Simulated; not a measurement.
SiBCN:
```yaml
crystal:
  lattice:
    - [1.41513, 0.81703, 4.64194]
    - [-1.41513, 0.81703, 4.64194]
    - [0.00000, -1.63406, 4.64194]
  atoms:
    - { symbol: B, position: [0.99432, 0.99432, 0.99432] }
    - { symbol: N, position: [0.11874, 0.11874, 0.11874] }
    - { symbol: Si, position: [0.50421, 0.50421, 0.50421] }
    - { symbol: C, position: [0.63276, 0.63276, 0.63276] }
```

Relaxed with PBEsol. Special points in fractions of this cell's reciprocal vectors: Γ (0.000, 0.000, 0.000); T (0.500, 0.500, 0.500); H2 (0.813, 0.187, 0.500); H0 (0.500, -0.187, 0.187); L (0.500, 0.000, 0.000); S0 (0.344, -0.344, 0.000); S2 (0.656, 0.000, 0.344); F (0.500, 0.000, 0.500).

Task: List the band energies nearest the valence-band maximum at these points for PBEsol in a plane-wave PAW code.

Result: In eV from the valence-band maximum; about four levels below and three above (degenerate sets whole), none deeper than 8.9 eV; points with the same levels are listed once.

```json
[
 {"k": "Γ", "below": "-4.63 -4.63 -1.11 0.00 0.00", "above": "3.10 5.87 7.08 7.08"},
 {"k": "T", "below": "-4.61 -4.61 -0.17 -0.17", "above": "3.90 6.72 7.34 7.34"},
 {"k": "H2", "below": "-7.90 -5.80 -4.81 -3.09", "above": "2.36 4.61 7.62"},
 {"k": "L", "below": "-6.92 -6.08 -4.38 -2.72", "above": "1.90 5.05 6.98"},
 {"k": "S0", "below": "-8.23 -5.74 -4.99 -3.13", "above": "2.41 5.06 7.28"},
 {"k": "F", "below": "-6.28 -5.22 -2.16 -2.09", "above": "0.14 4.14 5.77"}
]
```

Space group R3m. The start of the workflow was typed in or built on a structure type; neither database checked (COD, Materials Project) lists it. Its standing as an ambient phase is unchecked. The cell was relaxed with PBEsol under the symmetry of its start; of distortions, only those at the zone centre were tested. The volume moved by -19 % from the start of the relaxation.

Potentials: the earlier of the program's two PAW sets. The files were generated under PBE; for other functionals the program regenerates the frozen cores, and for LDA and PBEsol the local potential too.
